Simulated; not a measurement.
AgI:
```xyz
2
Lattice="0.0000 3.2882 3.2882 3.2882 0.0000 3.2882 3.2882 3.2882 0.0000" Properties=species:S:1:pos:R:3 pbc="T T T"
Ag     0.0000     0.0000     0.0000
I      1.6441     1.6441     1.6441
```

x, y and z are the axes in which the lattice vectors are written.

Give the proper piezoelectric stress tensor with relaxed ions from plane-wave PAW r²SCAN.

In C/m², rows x, y, z, Voigt columns; mesh uncertainty up to 0.00.
```
0.00  0.00  0.00  0.19  0.00  0.00
0.00  0.00  0.00  0.00  0.19  0.00
0.00  0.00  0.00  0.00  0.00  0.19
```

The elastic tensor of the same run (GPa):

```
32.6  27.4  27.4   0.0   0.0   0.0
27.4  32.6  27.4   0.0   0.0   0.0
27.4  27.4  32.6   0.0   0.0   0.0
 0.0   0.0   0.0   7.7   0.0   0.0
 0.0   0.0   0.0   0.0   7.7   0.0
 0.0   0.0   0.0   0.0   0.0   7.7
```

Convert to strain constants d = e·S.

In pC/N:
```
 0.0   0.0   0.0  25.2   0.0   0.0
 0.0   0.0   0.0   0.0  25.2   0.0
 0.0   0.0   0.0   0.0   0.0  25.2
```

Space group F-43m (zinc blende). The cell was relaxed with r²SCAN under the symmetry of its start; phonons on a q-mesh show no instability. No spin polarisation was allowed. Spin–orbit coupling is left out wherever it is not named.

Potentials: the later of the program's two PAW sets.
